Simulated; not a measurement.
Relaxed-ion elastic tensor of SiC (rock salt, Fm-3m) in GPa (Voigt order), the unnamed program at the r²SCAN level (PAW); density 4.07 g/cm³, 8.17 Å³ per atom.

```json
[
 {"": "1", "1": "439", "2": "177", "3": "177", "4": "0.0", "5": "0.0", "6": "0.0"},
 {"": "2", "1": "177", "2": "439", "3": "177", "4": "0.0", "5": "0.0", "6": "0.0"},
 {"": "3", "1": "177", "2": "177", "3": "439", "4": "0.0", "5": "0.0", "6": "0.0"},
 {"": "4", "1": "0.0", "2": "0.0", "3": "0.0", "4": "386", "5": "0.0", "6": "0.0"},
 {"": "5", "1": "0.0", "2": "0.0", "3": "0.0", "4": "0.0", "5": "386", "6": "0.0"},
 {"": "6", "1": "0.0", "2": "0.0", "3": "0.0", "4": "0.0", "5": "0.0", "6": "386"}
]
```

### Question
Is the crystal mechanically stable?

### Answer
Yes: the smallest eigenvalue of C is 262 GPa.

### Question
Work out the Voigt, Reuss and Hill averages.

### Answer
K_V = 265, K_R = 265, K_H = 265; G_V = 284, G_R = 217, G_H = 250 GPa.

### Question
Give Young's modulus, Poisson's ratio, Pugh's ratio and the universal anisotropy index.

### Answer
E = 9KG/(3K + G) = 571 GPa; ν = 0.14; K/G = 1.06 (brittle by the Pugh limit of 1.75); A_U = 5G_V/G_R + K_V/K_R − 6 = 1.54.

### Question
Estimate the sound speeds and the Debye temperature.

### Answer
v_l = √((K + 4G/3)/ρ) = 12100 m/s, v_t = √(G/ρ) = 7840 m/s, mean 8600 m/s; Θ = (h/k)(3n/4πV)^(1/3) v_m = 1270 K.

### Question
Give the Zener ratio and Young's modulus along [100], [110] and [111].

### Answer
A = 2C44/(C11 − C12) = 2.94; 1/E = S11 − 2(S11 − S12 − S44/2)Γ with Γ = 0, 1/4, 1/3 gives 337, 587, 779 GPa.

### Question
Solve the Christoffel equation for the three sound speeds along [100], [110], [111].

### Answer
Eigenvalues of C_ijkl n_j n_l equal ρv². In km/s, slowest first: [100] 9.73, 9.73, 10.38; [110] 5.67, 9.73, 13.05; [111] 7.28, 7.28, 13.83.

This is a known high-pressure phase of the composition, computed here at zero pressure and temperature. The cell was relaxed with r²SCAN under the symmetry of its start; whether a distortion lowers the energy is not shown. Its formation energy is positive at this level, so at zero pressure this phase is at best metastable. As this level gives no gap, shear constants depend on the k-mesh and smearing (Fermi–Dirac, 0.1 eV here).

Potentials: the earlier of the program's two PAW sets. The files were generated under PBE; for other functionals the program regenerates the frozen cores, and for LDA and PBEsol the local potential too.
